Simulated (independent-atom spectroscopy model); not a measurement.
Calculated: angle-resolved photoelectron peak ratio of a uniform film on a substrate, with effective attenuation lengths from TPP-2M inelastic mean free paths (nominal band gaps) corrected for elastic scattering by the single-scattering albedo, Dirac-Hartree-Slater cross sections, magic-angle geometry in the dipole approximation. Angles are from the surface normal. Film NbN (7.99 g/cm³) on SiC (3.21 g/cm³), photon energy 1486.7 eV, peaks Nb 3p3/2 (film) and C 1s (substrate).

Attenuation lengths: 1.49 nm for the film peak in the film, 1.57 nm for the substrate peak in the film and 2.32 nm in the substrate.

Q: The model is R = R∞·[1 − exp(−d/(L_f cos θ))]/exp(−d/(L_s cos θ)), with L_f and L_s the lengths of the film and substrate peaks in the film, and R∞ = 3.364 the ratio of the two bulk signals. How thick is the film?

```
emission angle (°)  film/substrate ratio
                 0                 0.909
                10                 0.925
                20                 0.975
                30                  1.07
                40                  1.23
                45                  1.35
                50                  1.51
                55                  1.73
```

A: d = 0.36 nm. At normal emission 1 − exp(−d/L_f) = 0.215 and exp(−d/L_s) = 0.795, which gives R ≈ 0.909.
